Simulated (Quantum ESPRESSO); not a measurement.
Field gradients of BaSr(BrF)2 from the PAW reconstruction of the field gradient on a scalar-relativistic PBE ground state (a modified build of Quantum ESPRESSO, JTH datasets). The input of pw.x:

```
&CONTROL
  calculation = 'scf'
  prefix = 'x'
  pseudo_dir = './pseudo'
  outdir = './out'
  tprnfor = .true.
/
&SYSTEM
  ibrav = 0
  nat = 6
  ntyp = 4
  ecutwfc = 45
  ecutrho = 180
  occupations = 'fixed'
  nbnd = 28
/
&ELECTRONS
  conv_thr = 1e-11
/
ATOMIC_SPECIES
Ba 137.327 Ba.GGA_PBE-JTH.UPF
Sr 87.620 Sr.GGA_PBE-JTH.UPF
Br 79.904 Br.GGA_PBE-JTH.UPF
F 18.998 F.GGA_PBE-JTH.UPF
CELL_PARAMETERS angstrom
    4.400490253000     0.000000000000     0.000000000000
    0.000000000000     4.400490253000     0.000000000000
    0.000000000000     0.000000000000     7.578789652000
ATOMIC_POSITIONS crystal
Ba     0.000000000000     0.500000000000     0.807547235900
Sr     0.500000000000     0.000000000000     0.183450927300
Br     0.500000000000     0.000000000000     0.640086319600
Br     0.000000000000     0.500000000000     0.347121590200
F      0.500000000000     0.500000000000     0.010896963500
F      0.000000000000     0.000000000000     0.010896963500
K_POINTS automatic
5 5 3 0 0 0
```
The cell was made here from a computed Materials Project entry: one of 2 Sr replaced by Ba, cell and atoms relaxed (PBE without dispersion, pw.x of Quantum ESPRESSO, symmetry kept). The parent is SrBrF in P4/nmm; whether this form has been observed was not checked. The swapped cell is a model, not a known phase. Stability against distortions was not tested.

Vzz is the sum of three terms, each taken along its main axis: the smooth valence density, the ions (nucleus and frozen core) with the augmentation charges of all other spheres, and the all-electron minus smooth density in the atom's own sphere. The split hangs on the datasets.  Cores are frozen. Against all-electron runs on small test molecules, this scheme's |Vzz| missed by −5 % on Br, −6 to +4 % (−29 % in KF) on F. Ba, Sr had no test against all-electron runs. Spin–orbit coupling is left out, a limit on Ba.

| site | smooth valence density | ions and other spheres | own sphere | Vzz (a.u.) |
|---|---|---|---|---|
| Ba (atom 1) | 0.044 | -0.045 | (withheld) | (withheld) |
| Sr (atom 2) | 0.076 | -0.071 | (withheld) | (withheld) |
| Br2 (atom 4) | -0.088 | 0.079 | (withheld) | (withheld) |
| F (atoms 5, 6) | -0.062 | 0.081 | (withheld) | (withheld) |

**Question.** Complete the blanks.

**Answer.** 
- Ba (atom 1), own sphere: 0.068
- Ba (atom 1), Vzz (a.u.): 0.067
- Sr (atom 2), own sphere: 0.331
- Sr (atom 2), Vzz (a.u.): 0.335
- Br2 (atom 4), own sphere: -0.366
- Br2 (atom 4), Vzz (a.u.): -0.375
- F (atoms 5, 6), own sphere: 0.102
- F (atoms 5, 6), Vzz (a.u.): 0.120
